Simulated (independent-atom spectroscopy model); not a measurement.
**LiNd₂Si₂: X-ray fluorescence**

Material: LiNd₂Si₂, density 4.925 g/cm³ (from a DFT-relaxed cell). Calculated with the Sherman equation for a thick sample under monochromatic light: primary fluorescence only, ideal detector. Only a fixed set of main lines is modelled (Kα, Kβ; from Sc Lℓ, Lη, Lα, Lβ1-4,6,15, Lγ1-3; from Gd Mα and Mβ, which are rough), and Siegbahn partners within 80 eV are merged at their weighted mean. Lines under 1 keV or 0.3 % are left out.

Conditions: 22.163 keV photons, incidence 90°, take-off 30° from the surface.

```tsv
energy (keV)	assignment	relative intensity	depth (μm)
4.633	Nd Lℓ	3.0	2.8
5.146	Nd Lη	1.6	3.6
5.228	Nd Lα1,2	100.0	3.8
5.722	Nd Lβ1	74.9	4.7
5.723	Nd Lβ4	17.2	4.7
5.829	Nd Lβ3	26.8	4.9
5.893	Nd Lβ6	1.2	5.0
6.090	Nd Lβ2,15	23.9	5.4
6.604	Nd Lγ1	7.4	2.7
6.894	Nd Lγ2,3	4.9	2.3
```

The depth is the 1/e sampling depth of each line in this geometry.

No peak is listed for Li, Si: its lines are not excited, lie outside the range or fall under the cut.
